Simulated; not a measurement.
Ti2N (anti-rutile), relaxed and computed with several functionals (plane waves, PAW).

| functional | a (Å) | c (Å) | V (Å³/atom) | ΔH_f (eV/atom) |
|---|---|---|---|---|
| r²SCAN | 4.935 | 3.023 | 12.27 | -1.45 |
| LDA | 4.861 | 2.980 | 11.74 | -1.59 |
| PBEsol | 4.902 | 3.003 | 12.03 | -1.46 |
| PBE | 4.953 | 3.034 | 12.40 | -1.31 |

Standing as an ambient phase not checked: Ti2N, anti-rutile. All cells were relaxed under the symmetry of their starts (and spin orders); stability against distortions was not tested throughout. Rows with no word on spin ran without spin polarisation.

Potentials: the later of the program's two PAW sets.

The program is a plane-wave DFT code.

Formation energies count from the lowest solids of the elements computed at the same level, not from gases.
